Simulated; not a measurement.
# Data sheet: CaMg₂Bi₂ (DFT)

CaMg2Bi2:
Space group P-3m1 (No. 164); a = 4.791 Å, b = 4.791 Å, c = 7.727 Å, α = 90.00°, β = 90.00°, γ = 120.00°

```csv
atom,site,symmetry,x,y,z
Mg,2d,3m.,0.6667,0.3333,0.3721
Bi,2d,3m.,0.3333,0.6667,0.2394
Ca,1a,-3m.,0.0000,0.0000,0.0000
```

Space group P-3m1 (No. 164); conventional cell a = b = 4.791 Å, c = 7.727 Å, α = β = 90.00°, γ = 120.00°.

Method: PBE (plane waves, PAW). Geometry: relaxed at this level of theory. Other levels are named where they apply.

Cell and energy:

```json
{
 "volume_per_atom": "30.72 Å³",
 "density": "5.48 g/cm³",
 "Formation energy from the elements (no fitted shifts)": "-54 kJ/mol-atom"
}
```

Electronic structure:

```json
{
 "band_gap": "0.44 eV (direct)",
 "valence_band_maximum": "at Γ",
 "conduction_band_minimum": "at Γ",
 "electron_effective_mass": "0.032, 0.037, 0.037 mₑ (principal values)",
 "hole_effective_mass": "0.029, 1.2, 1.2 mₑ (principal values)"
}
```

Mechanics:

```json
{
  "Bulk modulus (Birch–Murnaghan fit)": "34.8 GPa",
  "Pressure derivative B′": "4.2"
}
```

The workflow started from an entry of the Crystallography Open Database (COD). Whether it is the stable phase at ambient conditions was not checked. Symmetry was held in the PBE relaxation; whether a distortion lowers the energy is not shown. The references are the lowest solids computed at this level, not always the standard phases. Spin–orbit coupling is left out wherever it is not named.

Potentials: the later of the program's two PAW sets.
